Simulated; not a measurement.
The cell below belongs to a search over invented structures; it isn't taken from experiment.

Input and command of a plane-wave DFT calculation:

```yaml
crystal:
  lattice:
    - [-3.52802614, 3.52802614, 3.98444336]
    - [3.52802614, -3.52802614, 3.98444336]
    - [3.52802614, 3.52802614, -3.98444336]
  atoms:
    - { symbol: Sn, position: [0.0, 0.0, 0.0] }
    - { symbol: Sn, position: [0.75, 0.25, 0.5] }
    - { symbol: Ge, position: [0.25, 0.75, 0.5] }
    - { symbol: Te, position: [0.99592504, 0.49592504, 0.5] }
    - { symbol: Te, position: [0.50407496, 0.00407496, 0.5] }
    - { symbol: Te, position: [0.5, 0.5, 0.0] }
basis:
  ecutwfc: 420
kpoints:
  mp_grid: { grid: [3, 3, 3] }
hamiltonian:
  xc: pbe
scf:
  occupations: { method: gaussian, width: 0.2 }
  lower_state_search: "off"
output:
  forces: true
  stress: true
  eigenvalues: true
relax:
  adjacent_minimum: "off"
  f_tol: 0.08
  max_steps: 16
  cell: { stress_tol: 0.8 }
```

```bash
dft run input.yaml --threads 1 --pin off --max-ram 2560MiB --backend cpu --events-out ev --progress --plain --runs-dir out
```

Processor: Intel(R) Xeon(R) 6975P-C (Granite Rapids), 1 thread, on a host shared with other jobs.

**Question.** Estimate time, memory and problem size.

**Answer.** About 68 s, peak memory 0.54 GiB. It solves 54 bands at 6 k points (after reduction by symmetry) with about 4445 plane waves (on the last cell), in 128 SCF iterations over 17 ionic steps, the closing evaluation included.
